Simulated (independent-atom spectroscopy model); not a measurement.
# PrPt₃: electron backscattering and penetration

Material: PrPt₃, density 16.3 g/cm³ (from a DFT-relaxed cell). Simulated by single-scattering Monte Carlo in a thick homogeneous target (6000 tracks per energy, so values carry statistical noise): Dirac partial-wave elastic cross sections of free atoms and continuous slowing down by the Joy-Luo formula, without straggling or secondary electrons. Tracks are followed down to 3 % of the beam energy or 100 eV, whichever is larger.

Beam tilt 0° from the normal.

```
beam (keV)  backscatter coefficient  mean exit energy / beam energy  depth holding 99 % of tracks (nm)  median deposition depth (nm)  radius holding 90 % of exits (nm)
         2                     0.44                            0.73                                 26                           6.8                                 11
        20                     0.46                            0.77                                640                           180                                320
        50                     0.50                            0.78                               2600                           740                               1300
```

Run: 1.8 s of CPU time on 1 thread of Intel(R) Xeon(R) Processor @ 2.60GHz (shared host), peak memory 0.87 GiB.
